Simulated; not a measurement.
## InP and its competing phases

The calculation used an electronic-structure code, DFT PBE, scalar-relativistic, plane waves, PAW. Settings: cutoff 420 eV, Γ-centred meshes spaced at most about 0.3 Å⁻¹, and about 0.25 Å⁻¹ or finer for metals (2π included), Gaussian smearing. No spin polarisation.

Formation energies are uncorrected and refer to the elements' standard structures at the same level. The references include black phosphorus.

Temperature and zero-point effects are left out. The reference form of P is held partly by dispersion forces, which this level lacks.

The competitors are the elements and 2 reference phases of this chemical system (from databases or known types: InP, InP3), relaxed at the same level; other known phases may be missing.

The candidate was reached from: 4-connected net, two elements alternating.

```
In P
1.0
     4.17947    0.00000    0.00000
    -2.08974    3.61953    0.00000
     0.00000    0.00000    9.39742
In P
3 3
Direct
  0.00000 0.50000 0.16667
  0.50000 0.50000 0.83333
  0.50000 0.00000 0.50000
  0.50000 0.50000 0.33333
  0.50000 0.00000 0.00000
  0.00000 0.50000 0.66667
```

Q: Where does it stand against these competitors?

A: Not the lowest form: another structure of the same formula lies lower. Its formation energy is -0.070 eV/atom. The lowest competing phase at this composition is this:

```
phase      space group             source  share of atoms  ΔE_f (eV/atom)
  InP  F-43m (No. 216)  Materials Project          1.0000          -0.245
```

The candidate lies 175 meV/atom above this phase. The candidate matches no cell in the subsets of the Crystallography Open Database and the Materials Project at hand. It is metastable at best. Whether it is a true minimum wasn't tested by phonons.
